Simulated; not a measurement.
The relaxed structure here is a generated cell of InP: the first start was made by a random draw of sites in a space group, and the end was not matched to a known phase here, so it may be hypothetical. Known forms of InP include space group No. 216.

A relaxed structure of InP. Space group C2/m (No. 12). Method: r2SCAN (plane waves to 500 eV, PAW, scalar-relativistic).

Space group C2/m (No. 12); a = 6.5095 Å, b = 5.4523 Å, c = 5.2830 Å, α = γ = 90.00°, β = 110.06°

```tsv
atom	site	symmetry	x	y	z
In	4i	m	0.1287	0.0000	0.7991
P	4i	m	0.4864	0.0000	0.2898
```
(The calculation used a cell of 4 atoms; values per cell refer to that cell.)

```yaml
volume_per_atom: 22.02 Å³
band_gap: no gap (metallic)
Density of states at the Fermi level: about 0.27 states/eV/atom (0.05 eV Fermi–Dirac broadening, 12×12×10 k-mesh)
shortest_distances: P–P 2.17 Å; In–P 2.70 Å; In–In 3.03 Å
k-mesh: 12×12×10
```

No spin polarisation in the result.

It was reached from a disturbed copy of a Pmm2 (No. 25) cell, against which it lies -0.16 eV/atom.
